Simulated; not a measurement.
**Re: one input, then a changed one**

The cell was built from the hcp type and relaxed in the same program; it needn't be a known or the stable phase. The listed cell was then made from it by scaling, straining or moving an atom.

First run: DFT, PBE, all-electron LAPW, scalar-relativistic.

Command: `dft run input.yaml --threads 1 --pin off --max-ram 2048MiB --backend cpu --events-out ev --progress --plain --runs-dir out` The run took 53 s on 1 thread of Arm Neoverse V1 (shared host), peak memory 0.56 GiB.

```yaml
crystal:
  lattice:
    - [2.8202692608, 0.0, 0.0]
    - [-1.4101346304, 2.4424248254, 0.0]
    - [0.0, 0.0, 4.559431523]
  atoms:
    - { symbol: Re, position: [0.3333333333, 0.6666666667, 0.25] }
    - { symbol: Re, position: [0.6666666667, 0.3333333333, 0.75] }
kpoints:
  mp_grid: { grid: [14, 14, 8] }
scf:
  occupations: { method: fermi_dirac, width: 0.08 }
hamiltonian:
  xc: pbe
  pseudopotentials: { kind: all_electron, lapw: { basis_error: 0.001 } }
output:
  forces: true
  stress: true
  eigenvalues: true
```

Result: converged; pressure -15.82 GPa; no gap on the k mesh; 9 SCF iterations.

Spin–orbit coupling is left out, though it moves levels of the heavy atoms by tenths of an eV or more.

The input is then changed:

```diff
@@ -14,4 +14,5 @@
   xc: pbe
   pseudopotentials: { kind: all_electron, lapw: { basis_error: 0.001 } }
+  dispersion: d3bjatm
 output:
   forces: true
```

**Question.** What does the second run give?

**Answer.** It converged; pressure -21.0 GPa; no gap on the k mesh; 9 SCF iterations.

The results part of its log:

```
SCF 1 converged in 9 iterations: F = -908306.967199 eV  dr2 = 4.23e-9
SCF converged after 9 iterations
Free energy (F): -908306.967199 eV
Harris-Foulkes:  -908306.967199 eV  (|F-HF|=5.82e-10)
Internal energy: -908306.931776 eV  (E = F + TS)
E sigma→0 (E₀):  -908306.949488 eV
Entropy (-TS):   -0.035423 eV (-17.711 meV/atom)
Fermi energy:    28.605160 eV
--- Per-component energies (eV) ---
  E_band       = -4656.217463
  E_kinetic    = 1020668.102717
  E_xc         = -18087.915169
  E_electrostatic = -1910886.020460  (all electrons and nuclei)
  E_disp       = -1.098864  (pairwise vdW)
  E_smearing   = -0.035423  (= −TS)
  E_closure    = 0.000000  (closes the sum)
  E_atoms      = -908282.845560  (free atoms, spherical and without spin; not in F)
  Σ components = -908306.967199   (vs F -908306.967199, Δ=0.00e0)
  Basis errors (estimates in eV, not in F): energy 2.1e-4 per atom: plane waves 1.9e-4 (9.6e-5 summed), levels above the bands 1.9e-67, relativity 7.6e-8, radial functions 1.7e-5, core shells 6.1e-7; eigenvalues (radial functions only) 2.3e-6; not estimated: angular momenta, meshes, grids; target (lapw.basis_error) 1.0e-3; muffin-tin radii Re 1.401 Å
--- Forces (eV/Å), atoms counted from 1 ---
  atom   1  Re     0.00000000    -0.00000000     0.00000000
  atom   2  Re    -0.00000000     0.00000000     0.00000000
  max |Σ_I F_I| component: 9.25e-18 eV/Å
--- Stress (GPa, compression-positive) ---
      -20.940647       0.000000       0.000000
        0.000000     -20.940647      -0.000000
        0.000000      -0.000000     -21.113117
  P = ⅓ Tr σ = -20.9981 GPa (-209.981 kbar)
--- Band table (eV; the first three rows and the last of 120) ---
  k-point 0: bands = ["-220.9925", "-220.9925", "-220.9925", "-220.9925", "-220.9924", "-220.9924", "-220.9924", "-220.9924", "-220.9914", "-220.9914", "-51.2182", "-51.1270", "-13.5746", "-12.7310", "-12.7310", "-12.5886", "-12.5886", "-12.5739", "-8.3883", "-8.3883", "-8.3871", "-8.3810", "-8.3810", "-8.3791", "-8.3791", "-8.3789", "-8.3789", "-8.3734", "-8.3666", "-8.3666", "-8.3635", "-8.3624", "19.1817", "22.4403", "27.1828", "27.2028", "27.2028", "27.9555", "27.9555", "28.8153", "28.8153", "29.0834", "31.7066", "31.7066", "37.7477", "41.9973", "43.9058"]
  k-point 1: bands = ["-220.9925", "-220.9925", "-220.9925", "-220.9925", "-220.9924", "-220.9924", "-220.9924", "-220.9924", "-220.9914", "-220.9914", "-51.2147", "-51.1305", "-13.5385", "-12.7256", "-12.7256", "-12.6142", "-12.5941", "-12.5941", "-8.3897", "-8.3873", "-8.3863", "-8.3831", "-8.3831", "-8.3798", "-8.3798", "-8.3764", "-8.3764", "-8.3738", "-8.3662", "-8.3662", "-8.3634", "-8.3624", "19.3555", "22.4372", "27.0814", "27.1213", "27.1213", "27.8507", "27.8507", "28.5915", "29.0515", "29.0515", "31.7188", "31.7188", "38.4929", "41.6300", "44.6869"]
  k-point 2: bands = ["-220.9925", "-220.9925", "-220.9925", "-220.9925", "-220.9924", "-220.9924", "-220.9924", "-220.9924", "-220.9914", "-220.9914", "-51.2049", "-51.1405", "-13.4350", "-12.7280", "-12.7103", "-12.7103", "-12.6096", "-12.6096", "-8.3903", "-8.3880", "-8.3850", "-8.3850", "-8.3839", "-8.3818", "-8.3818", "-8.3748", "-8.3729", "-8.3729", "-8.3658", "-8.3658", "-8.3633", "-8.3625", "19.8534", "22.3684", "26.8209", "27.0014", "27.0014", "27.5745", "27.5964", "27.5964", "29.6133", "29.6133", "31.6745", "31.6745", "40.3062", "41.2714", "43.6296"]
  k-point 119: bands = ["-220.9925", "-220.9925", "-220.9925", "-220.9925", "-220.9924", "-220.9924", "-220.9924", "-220.9924", "-220.9914", "-220.9914", "-51.1107", "-51.1107", "-13.3834", "-13.3834", "-13.1452", "-13.1452", "-12.7595", "-12.7595", "-8.3857", "-8.3857", "-8.3812", "-8.3812", "-8.3792", "-8.3792", "-8.3769", "-8.3769", "-8.3745", "-8.3745", "-8.3738", "-8.3738", "-8.3709", "-8.3709", "24.2814", "24.2814", "25.3120", "25.3120", "26.5652", "26.5652", "28.7359", "28.7359", "31.7546", "31.7546", "37.0482", "37.0482", "38.2503", "38.2503", "40.6682"]
```
